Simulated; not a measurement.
An input:

Input:
```yaml
crystal:
  lattice:
    - [0.0, 2.2853579739, 2.2853579739]
    - [2.2853579739, 0.0, 2.2853579739]
    - [2.2853579739, 2.2853579739, 0.0]
  atoms:
    - { symbol: B, position: [0.0, 0.0, 0.0] }
    - { symbol: As, position: [0.5, 0.5, 0.5] }
kpoints:
  mp_grid: { grid: [15, 15, 15] }
  band_path:
    path:
      - [[0.0, 0.0, 0.0], [0.5, 0.0, 0.5], [0.625, 0.25, 0.625]]  # Γ-X-U
      - [[0.375, 0.375, 0.75], [0.0, 0.0, 0.0], [0.5, 0.5, 0.5], [0.5, 0.25, 0.75], [0.5, 0.0, 0.5]]  # K-Γ-L-W-X
    npoints: 18
basis: { xc_grid: 2 }
hamiltonian:
  xc: pbesol
  pseudopotentials: { kind: paw }
scf:
  n_extra_bands: 8
  convergence: { dr2_threshold: 0.0000000001 }
  occupations: { method: gaussian, width: 0.05 }
checkpoint: { write: metal.run }
output:
  forces: true
  stress: true
  eigenvalues: true
  cutoff_correction: 700 eV
  dos:
    e_range: [-15.0, 12.0]
    de: 0.05
    nscf_kmesh: { grid: [23, 23, 23] }
    projected: { site_lists: { cell: [As, B] } }
```

Question: How many symmetry operations and irreducible k-points will the run report?

Answer: 48 operations, 120 of 3375 k-points.

Question: With a cutoff of 420 eV, how many plane waves at Γ?

Answer: 459.

It took very roughly 13 core-seconds on shared server cores.

Space group Fm-3m (rock salt). The start of the workflow was typed in or built on a structure type; neither database checked (COD, Materials Project) lists it. It is not the phase usual at ambient conditions (space group No. 216). The cell was relaxed with PBEsol under the symmetry of its start. At this level the phase is dynamically unstable (imaginary phonons). Its formation energy is positive at this level.

Potentials: the later of the program's two PAW sets.

The program is a plane-wave DFT code.
